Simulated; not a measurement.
Question: Formation energy from PBEsol minus that from r²SCAN (eV/atom), each on its own relaxed cell (plane waves, PAW; no spin–orbit coupling, no Hubbard U), over 45 phases of the class «magnetic crystals»: what sign and size do you expect?

Answer: Mean 0.16 eV/atom, median 0.14 eV/atom, mean absolute 0.24 eV/atom; eight in ten lie between -0.16 and 0.56 eV/atom, and 67 % are above zero.

Some cases that may be named, with their rank among the 45 from the lowest: Co2Si, Pnma (Co on 4c, Co on 4c, Si on 4c) -0.22 eV/atom (rank 1); FeGe, C2/m (Pearson symbol mS16) -0.21 eV/atom (rank 2); FePt, L1₀ or tetragonal B2 0.14 eV/atom (rank 22); Mn5Ge3, P6_3/mcm (Mn on 6g, Mn on 4d, Ge on 6g) 0.14 eV/atom (rank 23); MnSe, I-4m2 (Mn on 2a, Se on 2c) 0.68 eV/atom (rank 44); MnO, Pmmn (Mn on 2b, O on 2a) 0.69 eV/atom (rank 45).

The phases are those computed here (of each formula those with measured values and the lowest at some level), not a balanced benchmark, and neither functional is the truth. Pairs that end in unlike spin orders or unlike minima (c/a over 6 % apart, 30 % for weakly bound crystals), magnets with 4f shells, solids of gases and phases set aside for tests are left out.

Moments are those of the spin orders computed, without U.

Spin orders computed, not proven ground states: Co2Si, Pnma (Co on 4c, Co on 4c, Si on 4c) with PBEsol ferromagnetic; Co2Si, Pnma (Co on 4c, Co on 4c, Si on 4c) with r²SCAN ferromagnetic; FeGe, C2/m (Pearson symbol mS16) with PBEsol ferromagnetic; FeGe, C2/m (Pearson symbol mS16) with r²SCAN ferromagnetic; Mn5Ge3, P6_3/mcm (Mn on 6g, Mn on 4d, Ge on 6g) with PBEsol ferromagnetic; Mn5Ge3, P6_3/mcm (Mn on 6g, Mn on 4d, Ge on 6g) with r²SCAN ferromagnetic; FePt, L1₀ or tetragonal B2 with PBEsol ferromagnetic; FePt, L1₀ or tetragonal B2 with r²SCAN ferromagnetic; MnSe, I-4m2 (Mn on 2a, Se on 2c) with PBEsol antiferromagnetic; MnSe, I-4m2 (Mn on 2a, Se on 2c) with r²SCAN antiferromagnetic; MnO, Pmmn (Mn on 2b, O on 2a) with PBEsol antiferromagnetic; MnO, Pmmn (Mn on 2b, O on 2a) with r²SCAN antiferromagnetic. Not the usual ambient phase: MnO, Pmmn (Mn on 2b, O on 2a). Standing as an ambient phase not checked: FeGe, C2/m (Pearson symbol mS16); Mn5Ge3, P6_3/mcm (Mn on 6g, Mn on 4d, Ge on 6g); MnSe, I-4m2 (Mn on 2a, Se on 2c). All cells were relaxed under the symmetry of their starts (and spin orders); stability against distortions was not tested throughout. Cells of antiferromagnets are given as chemical subcells. No Hubbard U is applied. Scalar-relativistic: spin–orbit coupling is off unless named, which matters more the heavier the elements.

Potentials: the later of the program's two PAW sets.

The program is a plane-wave DFT code.

Formation energies count from the lowest solids of the elements computed at the same level, not from gases.

The manganese reference at this level is a Cmcm phase, not α-Mn.
